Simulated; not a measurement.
How far is this SiTe2 from the hull?

Theory: DFT PBE, scalar-relativistic, plane waves, PAW. Settings: cutoff 420 eV, Γ-centred meshes spaced at most about 0.3 Å⁻¹, and about 0.25 Å⁻¹ or finer for metals (2π included), Gaussian smearing. No spin polarisation.

The zero of energy is the elements' standard structures at the same level; no fitted shifts are applied.

All energies are static (0 K, no zero-point motion). Weakly bound directions are ill-defined at this level, which has no dispersion term. Spin–orbit coupling, which can matter for Te, is left out. The reference form of Te is held partly by dispersion forces, which this level lacks.

The competitors are the elements and 1 reference phase of this chemical system (from databases or known types: SiTe), relaxed at the same level; some compounds that the Crystallography Open Database lists (SiTe2) aren't among them, so the margin is a lower bound.

The candidate was reached from: HoAu2 type (I4/mmm).

```
CELL_PARAMETERS angstrom
-1.82008 1.82008 5.62901
1.82008 -1.82008 5.62901
1.82008 1.82008 -5.62901
ATOMIC_POSITIONS crystal
Si 0.00000 0.00000 0.00000
Te 0.64422 0.64422 0.00000
Te 0.35578 0.35578 0.00000
```

Question: Where does it stand against these competitors?

Answer: Not stable. Its formation energy is 0.434 eV/atom. The lowest competing mixture at this composition is this:

```
phase  space group   source  share of atoms  ΔE_f (eV/atom)
   Si            -  element          0.3333         -0.0007
   Te            -  element          0.6667           0.000
```

The lowest database cell of Si (-0.0007) lies slightly below the reference, hence the non-zero entry.

The mixture lies at 0.000 eV/atom, and the candidate lies at least 0.43 eV/atom above it. The candidate matches no cell in the subsets of the Crystallography Open Database and the Materials Project at hand. A phase this far over the hull is unlikely to be made. The Crystallography Open Database lists this formula in another space group (No. 164).
